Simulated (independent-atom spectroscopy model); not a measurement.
Calculated for a thin film: kinematic factor at the mean atomic weight, Rutherford cross section in the laboratory frame with L'Ecuyer screening, area = atoms × cross section. Energy loss, isotope splitting and nuclear resonances are left out, resolution is ideal, and atoms about as light as the ion give no peak. Conditions: 2.3 MeV ⁴He ions, scattering angle 160°.

Question: Every element of the compound shows at least one peak. Which elements are present, and in what ratio?

| energy (keV) | relative intensity |
| --- | --- |
| 735 | 0.53 |
| 1288 | 6.1 |
| 1940 | 100.0 |

In this model the signal per atom, relative to the largest, is 0.0263 for the peak at 735, 0.102 for the peak at 1288, 1.00 for the peak at 1940.

Answer: Zr₅Al₃N. Assignments: 735 N, 1288 Al, 1940 Zr. Intensity over signal per atom gives N 0.53/0.0263 ≈ 20, Al 6.1/0.102 ≈ 60, Zr 100.0/1.00 ≈ 100, in the ratio 1 : 3 : 5.
